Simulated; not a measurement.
A starting guess for Te₂Mo:

```xyz
6
Lattice="-2.8656 2.8656 7.2030 2.8656 -2.8656 7.2030 2.8656 2.8656 -7.2030" Properties=species:S:1:pos:R:3 pbc="T T T"
Mo     0.0000     0.0000     7.2030
Mo     2.8656     0.0000     3.6015
Te     0.0000     0.0000     4.2051
Te     2.8656     0.0000     0.6036
Te     2.8656     0.0000     6.5994
Te     0.0000     0.0000    10.2009
```

Problem. What pressure and largest force component does the unnamed program at the PBE level (PAW) find here?

Solution. -9.7 GPa and 0.99 eV/Å.

Problem. Cell and atoms are relaxed under the start's symmetry. What changes?

Solution. The volume shrinks by 18.6 % and the energy changes by -329 meV/atom; space group I4_1/amd. Structure at the end of this first relaxation, on a coarse k-mesh:
```xyz
6
Lattice="-2.5945 2.5945 7.1498 2.5945 -2.5945 7.1498 2.5945 2.5945 -7.1498" Properties=species:S:1:pos:R:3 pbc="T T T"
Mo     0.0000     0.0000     7.1498
Mo     2.5945     0.0000     3.5749
Te     0.0000     0.0000     4.3916
Te     2.5945     0.0000     0.8167
Te     2.5945     0.0000     6.3331
Te     0.0000     0.0000     9.9080
```

The cell is a constructed one: a structure type filled with these elements; neither database checked (COD, Materials Project) lists it. It is not the phase usual at ambient conditions (space group No. 194). The cell was relaxed with PBE under the symmetry of its start; whether a distortion lowers the energy is not shown. No spin polarisation was allowed. Spin–orbit coupling is left out wherever it is not named.

Potentials: the later of the program's two PAW sets.
